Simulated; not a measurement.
BaTe2:
```
CELL_PARAMETERS angstrom
     -3.62611     3.62611     4.51061
      3.62611    -3.62611     4.51061
      3.62611     3.62611    -4.51061
ATOMIC_POSITIONS crystal
  Ba 0.75000 0.75000 0.00000
  Ba 0.25000 0.25000 0.00000
  Te 0.36381 0.86381 0.22763
  Te 0.63619 0.13619 0.77237
  Te 0.86381 0.63619 0.50000
  Te 0.13619 0.36381 0.50000
```

Relaxed with r²SCAN.

Q: Give charges and volumes of the independent atoms from Bader basins, the unnamed program at the r²SCAN level (PAW).

A: 

```json
[
 {"atom": "Ba1", "Bader charge (e)": "+1.41", "Bader volume (Å³)": "29.1"},
 {"atom": "Te3", "Bader charge (e)": "-0.71", "Bader volume (Å³)": "44.8"}
]
```

Space group I4/mcm. The workflow started from a Materials Project entry (that database holds measured and hypothetical structures alike); the Crystallography Open Database copy checked does not list it. Its standing as an ambient phase is unchecked. Symmetry was held in the r²SCAN relaxation; its stability against distortions is not shown here. Scalar-relativistic: spin–orbit coupling is off unless named, which matters more the heavier the elements.

Potentials: the later of the program's two PAW sets.
